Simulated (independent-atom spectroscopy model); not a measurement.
Simulated: specular X-ray reflectivity by Parratt recursion with Névot-Croce roughness and Henke factors; no beam divergence or background; θ is the grazing angle of incidence, not 2θ. Photon energy 10000 eV (λ = 1.2398 Å).

Q: A film of TiSi₂ lies on SiC (density 3.21 g/cm³, roughness 0.38 nm). What thickness, density and surface roughness give this curve?

| θ (°) | log₁₀ R |
| --- | --- |
| 0.09 | -0.01 |
| 0.13 | -0.02 |
| 0.17 | -0.03 |
| 0.21 | -0.08 |
| 0.25 | -0.53 |
| 0.29 | -1.38 |
| 0.33 | -1.59 |
| 0.37 | -1.69 |
| 0.41 | -2.06 |
| 0.45 | -2.45 |
| 0.49 | -2.44 |
| 0.53 | -2.47 |
| 0.57 | -2.71 |
| 0.61 | -3.06 |
| 0.65 | -3.10 |
| 0.69 | -3.04 |
| 0.73 | -3.15 |
| 0.77 | -3.45 |
| 0.81 | -3.65 |
| 0.85 | -3.56 |
| 0.89 | -3.55 |
| 0.93 | -3.73 |
| 0.97 | -4.02 |
| 1.01 | -4.07 |
| 1.05 | -3.96 |
| 1.09 | -4.00 |
| 1.13 | -4.24 |
| 1.17 | -4.49 |
| 1.21 | -4.42 |
| 1.25 | -4.34 |
| 1.29 | -4.44 |
| 1.33 | -4.71 |
| 1.37 | -4.87 |
| 1.41 | -4.75 |
| 1.45 | -4.71 |
| 1.49 | -4.86 |
| 1.53 | -5.15 |
| 1.57 | -5.21 |
| 1.61 | -5.07 |
| 1.65 | -5.07 |
| 1.69 | -5.28 |
| 1.73 | -5.55 |
| 1.77 | -5.51 |
| 1.81 | -5.39 |
| 1.85 | -5.45 |
| 1.89 | -5.70 |
| 1.93 | -5.92 |
| 1.97 | -5.81 |
| 2.01 | -5.72 |
| 2.05 | -5.83 |

A: The curve was made with thickness 18.6 nm, density 4.02 g/cm³ and roughness 0.41 nm. In a fit the fringe spacing fixes the thickness, the fringe contrast, and the critical angle where the film's is the higher one, the density, and the decay at high angle the roughness. Three successive clear minima on this grid, from 1.57° to 1.93°, give λ/(2Δsin θ) ≈ 20 nm without a refraction correction.
